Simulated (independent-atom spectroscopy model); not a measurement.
**ErAl₂: calculated X-ray and electron spectroscopy data**

Density 6.253 g/cm³ (from a DFT-relaxed cell); formula mass 221 g/mol; mass fractions Er 75.6 %, Al 24.4 %.

**Photoelectron survey.** Simulated survey. Each area is atoms × Dirac-Hartree-Slater cross section × dipole angular factor (unpolarised light) × TPP-2M mean free path, with flat transmission and tabulated elemental binding energies, so there are no chemical shifts. The TPP-2M gap parameter is set to 0, which shortens the paths if the solid is an insulator. At this photon energy non-dipole terms are ignored and TPP-2M is extrapolated. Listed are full shells bound by more than 14 eV, with kinetic energy above 150 eV and area above 1 % of the strongest (a doublet is listed only if both partners pass the cuts on binding and kinetic energy, and then whole if its stronger partner passes 1 %); Auger lines and the 2s levels of N, O and F are left out, and shallow levels are bands in real solids.

Conditions: photon energy 5414.7 eV, 60° between source and analyser.

```
binding energy (eV)  assignment  relative intensity
               24.7    Er 5p3/2                 3.8
               31.4    Er 5p1/2                 2.2
               50.6       Er 5s                 2.5
              117.8       Al 2s                 4.7
              167.6       Er 4d                35.1
              320.2    Er 4p3/2                28.9
              366.2    Er 4p1/2                15.9
              449.8       Er 4s                14.3
             1409.0    Er 3d5/2                92.4
             1453.0    Er 3d3/2                67.4
             1559.0       Al 1s                60.2
             1812.0    Er 3p3/2               100.0
             2006.0    Er 3p1/2                51.2
             2206.0       Er 3s                37.9
```

**Photon attenuation.** Calculated by the mixture rule from the Elam, Ravel and Sieber tables (narrow beam).

```tsv
hν (keV)	μ/ρ (cm²/g)	half-value layer (mm)	photo (%)	coherent (%)	incoherent (%)
1.77	3804	0.000291	99.8	0.2	0.0
5	376.8	0.00294	98.6	1.4	0.0
15	85.59	0.0130	97.6	2.3	0.1
20	40.19	0.0276	96.3	3.5	0.2
40	6.425	0.173	89.8	8.5	1.7
54.4	2.894	0.383	84.5	11.6	3.9
59.54	10.56	0.105	96.2	2.8	1.1
140.5	1.180	0.939	85.2	5.7	9.1
178	0.6698	1.65	78.2	6.6	15.2
356	0.1758	6.31	45.9	6.9	47.1
```

**Electron-excited X-ray lines.** Line intensities are computed for a thin foil, without absorption or detector efficiency. Only a fixed set of main lines is modelled (Kα, Kβ; from Sc Lℓ, Lη, Lα, Lβ1-4,6,15, Lγ1-3; from Gd Mα and Mβ, which are rough), and Siegbahn partners within 80 eV are merged at their weighted mean. Lines under 0.5 % are left out.

Conditions: 100 keV beam, spectrum up to 20 keV.

| energy (keV) | assignment | relative intensity |
| --- | --- | --- |
| 1.405 | Er Mα1,2 | 72.2 |
| 1.449 | Er Mβ | 24.7 |
| 1.487 | Al Kα1,2 | 100.0 |
| 1.554 | Al Kβ1,3 | 1.3 |
| 6.151 | Er Lℓ | 2.3 |
| 6.944 | Er Lα1,2 | 52.3 |
| 7.058 | Er Lη | 0.61 |
| 7.745 | Er Lβ4 | 4.3 |
| 7.811 | Er Lβ1 | 22.6 |
| 7.909 | Er Lβ6 | 0.53 |
| 7.939 | Er Lβ3 | 5.8 |
| 8.189 | Er Lβ2,15 | 8.9 |
| 9.088 | Er Lγ1 | 4.0 |
| 9.412 | Er Lγ2,3 | 2.5 |

**Electron mean free paths.** Computed with TPP-2M (inelastic) and free-atom Dirac partial waves (elastic, transport); the effective attenuation length for overlayers is L = λ(1 − 0.738 ω) with albedo ω = λ/(λ + λ_tr). The TPP-2M gap parameter is set to 0, which shortens the paths if the solid is an insulator. Both formulas are extrapolated above 2 keV.

TPP-2M valence count per formula unit: 15; free-electron plasmon energy 18.8 eV.

| energy (eV) | inelastic λ (nm) | elastic (nm) | transport (nm) | albedo | attenuation length (nm) |
| --- | --- | --- | --- | --- | --- |
| 300 | 0.859 | 0.527 | 2.40 | 0.263 | 0.692 |
| 340 | 0.930 | 0.567 | 2.64 | 0.261 | 0.751 |
| 500 | 1.20 | 0.710 | 3.39 | 0.262 | 0.972 |
| 1400 | 2.58 | 1.32 | 9.40 | 0.216 | 2.17 |
| 1980 | 3.39 | 1.64 | 14.3 | 0.192 | 2.91 |
| 2000 | 3.42 | 1.65 | 14.4 | 0.191 | 2.94 |
| 5000 | 7.21 | 2.99 | 49.7 | 0.127 | 6.54 |
| 10000 | 12.9 | 4.79 | 137 | 0.086 | 12.1 |
